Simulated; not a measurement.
Relaxed-ion elastic tensor of BeS in space group P6_422 (No. 181; Be on 3c, S on 3d) in GPa (Voigt order), DFT-PBEsol with PAW potentials; density 2.60 g/cm³, 13.10 Å³ per atom.

```
 198  58.4  55.0   0.0   0.0   0.0
58.4   198  55.0   0.0   0.0   0.0
55.0  55.0   214   0.0   0.0   0.0
 0.0   0.0   0.0  67.5   0.0   0.0
 0.0   0.0   0.0   0.0  67.5   0.0
 0.0   0.0   0.0   0.0   0.0  69.6
```

Problem. Is the crystal mechanically stable?

Solution. Yes: the smallest eigenvalue of C is 67.5 GPa.

Problem. Work out the Voigt, Reuss and Hill averages.

Solution. K_V = 105, K_R = 105, K_H = 105; G_V = 70.4, G_R = 70.2, G_H = 70.3 GPa.

Problem. Give Young's modulus, Poisson's ratio, Pugh's ratio and the universal anisotropy index.

Solution. E = 9KG/(3K + G) = 172 GPa; ν = 0.23; K/G = 1.50 (brittle by the Pugh limit of 1.75); A_U = 5G_V/G_R + K_V/K_R − 6 = 0.01.

Problem. Estimate the sound speeds and the Debye temperature.

Solution. v_l = √((K + 4G/3)/ρ) = 8740 m/s, v_t = √(G/ρ) = 5200 m/s, mean 5750 m/s; Θ = (h/k)(3n/4πV)^(1/3) v_m = 727 K.

Problem. Solve the Christoffel equation for the three sound speeds along x, y, z.

Solution. Eigenvalues of C_ijkl n_j n_l equal ρv² (piezoelectric stiffening left out). In km/s, slowest first: x 5.09, 5.17, 8.71; y 5.09, 5.17, 8.71; z 5.09, 5.09, 9.07.

Problem. How much does each axis shrink under pressure?

Solution. Linear compressibilities β_i = Σ_j S_ij (j = 1 to 3): x 3.3, y 3.3, z 3.0 per TPa.

The start of the workflow was typed in or built on a structure type; neither database checked (COD, Materials Project) lists it. COD files the formula under space group No. 216, so this cell is another polymorph or a model. Its standing as an ambient phase is unchecked. Symmetry was held in the PBEsol relaxation; phonons on a q-mesh show no instability.

Potentials: the earlier of the program's two PAW sets. The files were generated under PBE; for other functionals the program regenerates the frozen cores, and for LDA and PBEsol the local potential too.
